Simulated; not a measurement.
**Data sheet: Co$_{3}$Sn$_{2}$S$_{2}$ (DFT)**

Co3Sn2S2:
```
CELL_PARAMETERS angstrom
      2.68065     1.54768     4.33726
     -2.68065     1.54768     4.33726
      0.00000    -3.09535     4.33726
ATOMIC_POSITIONS crystal
  Co 0.50000 0.00000 0.00000
  Co 0.00000 0.50000 0.00000
  Co 0.00000 0.00000 0.50000
  Sn 0.50000 0.50000 0.50000
  Sn 0.00000 0.00000 0.00000
  S  0.71954 0.71954 0.71954
  S  0.28046 0.28046 0.28046
```
The run is spin-polarised; directions of the spins, atom by atom: ↑ ↑ ↑ 0 0 0 0.

Space group R-3m (No. 166); conventional cell a = 5.3613 Å, b = 5.3613 Å, c = 13.0118 Å, α = 90.00°, β = 90.00°, γ = 120.00°.

Method: r²SCAN (plane waves, PAW). Geometry: relaxed at this level of theory. Other levels are named where they apply.

**Cell and energy**

```json
{
  "volume_per_atom": "15.42 Å³",
  "density": "7.36 g/cm³",
  "Formation energy from the elements (no fitted shifts)": "-0.29 eV/atom"
}
```

**Electronic structure**

```json
{
 "electronic_character": "metallic (no gap)",
 "Density of states at the Fermi level": "0.19 states/eV per atom (mean over ±0.08 eV)"
}
```

**Magnetism**

```json
{
  "magnetic_order": "ferromagnetic",
  "net_moment": "0.14 μB per atom"
}
```

The workflow started from a Materials Project entry (that database holds measured and hypothetical structures alike); the Crystallography Open Database files this formula in space group No. 166, but the cells were not matched. Its standing as an ambient phase is unchecked. The cell was relaxed with r²SCAN under the symmetry of its start; whether a distortion lowers the energy is not shown. The final state is ferromagnetic, the only order run, not a proven ground state. Other orbital occupations within this spin state were not tried. No Hubbard U is applied. For itinerant 3d metals, meta-GGAs of the SCAN family and hybrids are commonly reported to give too large moments. The compound may be a true metal, but semilocal functionals without U, or a wrong spin order, can also close a gap. Point labels and valley counts follow the cell and symmetry of the run, lower than the named group. The references are the lowest solids computed at this level, not always the standard phases. Spin–orbit coupling is left out wherever it is not named.

Potentials: the later of the program's two PAW sets.
